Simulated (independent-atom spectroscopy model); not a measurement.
**X-ray reflectivity of HfN / SiO₂ / LiF / Si**

Calculated: specular X-ray reflectivity by Parratt recursion with Névot-Croce roughness and Henke factors; no beam divergence or background; θ is the grazing angle of incidence, not 2θ. Photon energy 17479.3 eV; layers from the top.

```tsv
layer	density (g/cm³)	thickness (nm)	roughness of its top (nm)
HfN	13.53	4.64	0.56
SiO₂	2.06	1.75	0.25
LiF	2.44	14.8	0.58
Si	2.33	substrate	0.52
```

(θ (°), log₁₀ R): (0.070, -0.03), (0.090, -0.04), (0.110, -0.10), (0.130, -0.16), (0.150, -0.22), (0.170, -0.29), (0.190, -0.37), (0.210, -0.46), (0.230, -0.56), (0.250, -0.67), (0.270, -0.80), (0.290, -0.93), (0.310, -1.08), (0.330, -1.24), (0.350, -1.43), (0.370, -1.64), (0.390, -1.87), (0.410, -2.13), (0.430, -2.46), (0.450, -2.89), (0.470, -3.55), (0.490, -5.60), (0.510, -3.94), (0.530, -3.38), (0.550, -3.12), (0.570, -2.97), (0.590, -2.89), (0.610, -2.85), (0.630, -2.85), (0.650, -2.86), (0.670, -2.90), (0.690, -2.96), (0.710, -3.04), (0.730, -3.14), (0.750, -3.25), (0.770, -3.39), (0.790, -3.54), (0.810, -3.72), (0.830, -3.93), (0.850, -4.16)

The reflectivity stays below one half from 0.19° on. Away from its ends the grid shows 1 minimum deeper than 0.02 in log₁₀ R, and log₁₀ R is -4.2 at 0.85°.
